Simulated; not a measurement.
Trial inputs on LiNO3

The reference input for the program (plane-wave DFT with PAW):

```yaml
crystal:
  lattice:
    - [2.061321864, 1.1901047331, 3.3561270932]
    - [-2.061321864, 1.1901047331, 3.3561270932]
    - [0.0, -2.3802094662, 3.3561270932]
  atoms:
    - { symbol: Li, position: [0.0, 0.0, 0.0] }
    - { symbol: "N", position: [0.5, 0.5, 0.5], spin: 1.0 }
    - { symbol: O, position: [0.0, 0.0, 0.5] }
    - { symbol: O, position: [0.5, 0.0, 0.0] }
    - { symbol: O, position: [0.0, 0.5, 0.0] }
basis:
  ecutwfc: 420
kpoints:
  mp_grid: { grid: [6, 6, 6] }
hamiltonian:
  xc: pbe
scf:
  occupations: { method: gaussian, width: 0.1 }
  lower_state_search: "off"
output:
  forces: true
  stress: true
  eigenvalues: true
  populations: true
magnetization:
  spin_polarized: true
```

Command:

```bash
dft run input.yaml --threads 1 --pin off --max-ram 1331MiB --backend cpu --events-out ev --progress --plain --runs-dir out
```

The run converges in 16 SCF iterations on 32 irreducible k-points: pressure -0.12 GPa, no gap, cell moment 1.06 μB.

These settings were drawn at random to show what each does; none of the numbers is a converged property of the crystal. Each trial's input is given as a difference from the reference's; energies are extrapolated to zero smearing where there is one, and pressure is positive in compression.

Trial 1 (volume scaled):

```diff
 crystal:
   lattice:
-    - [2.061321864, 1.1901047331, 3.3561270932]
-    - [-2.061321864, 1.1901047331, 3.3561270932]
-    - [0.0, -2.3802094662, 3.3561270932]
+    - [2.1017502037, 1.2134460459, 3.4219502179]
+    - [-2.1017502037, 1.2134460459, 3.4219502179]
+    - [0.0, -2.4268920918, 3.4219502179]
   atoms:
-    - { symbol: "N", position: [0.5, 0.5, 0.5], spin: 1.0 }
+    - { symbol: "N", position: [0.5, 0.5, 0.5], spin: 0.98 }
 kpoints:
-  mp_grid: { grid: [6, 6, 6] }
+  mp_grid: { kspacing: 1.4 }
+dielectric:
+  field_mesh: kpoints
```

The program refuses the input:

```text
Error: dielectric: with output.stress: true / relax.cell: / md.ensemble: npt_langevin / elastic: — a dielectric run assembles no stress — the request is not carried onto its reference SCF, so the run would end without the tensor the deck asked for; drop the stress request and compute the stress in a separate scf run of the same crystal
```

Next try, with these keys changed back:

```diff
-dielectric:
-  field_mesh: kpoints
```

The run converges in 15 SCF iterations on 4 irreducible k-points: energy 46.6 meV per atom above the reference, pressure -1.13 GPa, no gap, cell moment 2.50 μB.

Trial 2:

```diff
 crystal:
   atoms:
-    - { symbol: "N", position: [0.5, 0.5, 0.5], spin: 1.0 }
+    - { symbol: "N", position: [0.5, 0.5, 0.5], spin: 0.98 }
 basis:
-  ecutwfc: 420
+  ecutwfc: "22 Ry"
 kpoints:
-  mp_grid: { grid: [6, 6, 6] }
+  mp_grid: { grid: [1, 4, 3] }
 hamiltonian:
-  xc: pbe
+  xc: revpbe
+  dispersion: d3bjatm
 scf:
+  n_extra_bands: 30
+  convergence: { dr2_threshold: "1e-8 eV" }
```

The run converges in 24 SCF iterations on 7 irreducible k-points: pressure 3.74 GPa, no gap, cell moment 1.00 μB. It warns that the cutoff lies under the recommended one, 420 eV for these potentials; that the SCF threshold is loose for the stress; that the mesh lowers the symmetry.

Trial 3:

```diff
 crystal:
   atoms:
-    - { symbol: "N", position: [0.5, 0.5, 0.5], spin: 1.0 }
+    - { symbol: "N", position: [0.5, 0.5, 0.5], spin: 0.98 }
 kpoints:
-  mp_grid: { grid: [6, 6, 6] }
+  mp_grid: { kspacing: 1.5 }
 scf:
-  lower_state_search: "off"
+  n_extra_bands: 12
+  self_checks: high
```

The run converges in 23 SCF iterations on 4 irreducible k-points: energy 51.5 meV per atom above the reference, pressure 4.35 GPa, no gap, cell moment 2.50 μB.

Trial 4:

```diff
 crystal:
   atoms:
-    - { symbol: "N", position: [0.5, 0.5, 0.5], spin: 1.0 }
+    - { symbol: "N", position: [0.5, 0.5, 0.5], spin: 0.98 }
 hamiltonian:
+  dispersion: d4
```

The run converges in 16 SCF iterations on 32 irreducible k-points: pressure -0.98 GPa, no gap, cell moment 1.06 μB.

Trial 5 (strained):

```diff
 crystal:
   lattice:
-    - [2.061321864, 1.1901047331, 3.3561270932]
-    - [-2.061321864, 1.1901047331, 3.3561270932]
-    - [0.0, -2.3802094662, 3.3561270932]
+    - [1.9591468993, 1.0433673349, 3.1787274984]
+    - [-2.2471022049, 1.0687923509, 3.3465727914]
+    - [-0.1219589431, -2.4296419522, 3.3752314439]
   atoms:
-    - { symbol: "N", position: [0.5, 0.5, 0.5], spin: 1.0 }
+    - { symbol: "N", position: [0.5, 0.5, 0.5], spin: 0.98 }
 kpoints:
-  mp_grid: { grid: [6, 6, 6] }
+  mp_grid: { grid: [3, 3, 3] }
 scf:
+  n_extra_bands: 8
+  max_iter: 300
 output:
-  forces: true
-  stress: true
+  forces: false
+  stress: false
```

The run converges in 24 SCF iterations on 14 irreducible k-points: energy 7.61 meV per atom above the reference, no gap, cell moment 1.56 μB.

Trial 6:

```diff
 crystal:
   atoms:
-    - { symbol: "N", position: [0.5, 0.5, 0.5], spin: 1.0 }
-    - { symbol: O, position: [0.0, 0.0, 0.5] }
+    - { symbol: "N", position: [0.5, 0.5, 0.5] }
+    - { symbol: O, position: [0.0, 0.0, 0.5], spin: 0.5 }
 basis:
-  ecutwfc: 420
+  ecutwfc: "9 Ha"
```

The run converges in 21 SCF iterations on 68 irreducible k-points: energy 1.50 eV per atom above the reference, pressure -1.98 GPa (unreliable at so low a cutoff), no gap, cell moment 1.06 μB. It warns that the cutoff lies under the recommended one, 420 eV for these potentials.

Trial 7:

```diff
 crystal:
   atoms:
-    - { symbol: "N", position: [0.5, 0.5, 0.5], spin: 1.0 }
+    - { symbol: "N", position: [0.5, 0.5, 0.5], spin: 0.98 }
 basis:
+  ecutrho_ratio: 10
 kpoints:
-  mp_grid: { grid: [6, 6, 6] }
+  mp_grid: { grid: [3, 3, 3] }
+relax:
+  adjacent_minimum: "off"
+  f_tol: 0.03
+  max_steps: 5
```

The relaxation ends after 1 step and 14 SCF iterations, 0.00 meV per atom in free energy under its start, at 9.88 Å³/atom: energy 6.73 meV per atom above the reference, pressure -0.18 GPa, no gap, cell moment 1.56 μB. It warns that the SCF threshold is loose for the stress.

Trial 8:

```diff
 crystal:
   atoms:
-    - { symbol: "N", position: [0.5, 0.5, 0.5], spin: 1.0 }
-    - { symbol: O, position: [0.0, 0.0, 0.5] }
+    - { symbol: "N", position: [0.5, 0.5, 0.5] }
+    - { symbol: O, position: [0.0, 0.0, 0.5], spin: 0.5 }
 kpoints:
-  mp_grid: { grid: [6, 6, 6] }
+  mp_grid: { grid: [3, 3, 3] }
 scf:
-  occupations: { method: gaussian, width: 0.1 }
+  occupations: { method: tetrahedron }
```

The run converges in 24 SCF iterations on 10 irreducible k-points: energy 9.33 meV per atom below the reference, pressure -0.41 GPa, no gap, cell moment 1.16 μB. It warns that the printed bands weren't solved further after the SCF; that the state wasn't tested for a lower one; that forces and stress under tetrahedra may miss the energy's slope.

Trial 9:

```diff
 crystal:
   atoms:
-    - { symbol: "N", position: [0.5, 0.5, 0.5], spin: 1.0 }
+    - { symbol: "N", position: [0.5, 0.5, 0.5], spin: 0.98 }
 kpoints:
-  mp_grid: { grid: [6, 6, 6] }
+  mp_grid: { grid: [1, 5, 2] }
 hamiltonian:
-  xc: pbe
+  xc: lda
```

The run converges in 18 SCF iterations on 6 irreducible k-points: pressure -9.08 GPa, no gap, cell moment 1.43 μB. It warns that the mesh lowers the symmetry.

Trial 10:

```diff
 crystal:
   atoms:
-    - { symbol: "N", position: [0.5, 0.5, 0.5], spin: 1.0 }
+    - { symbol: "N", position: [0.5, 0.5, 0.5], spin: 0.98 }
-basis:
-  ecutwfc: 420
+basis: {}
```

The run converges in 16 SCF iterations on 32 irreducible k-points: the reference's energy to 0.01 meV per atom, pressure -0.12 GPa, no gap, cell moment 1.06 μB.

Wall times with 5 atoms in the input, where recorded: LDA single point, 4.1 s; revPBE+D3(BJ)+ATM single point, 6.4 s; PBE relaxation, 6.6 s; PBE single point (7 runs), 4.2 to 20 s each; PBE+D4 single point, 13 s. They ran on one thread (processor not recorded). The times give a sense of scale, and aren't a controlled comparison. The program was a development build.
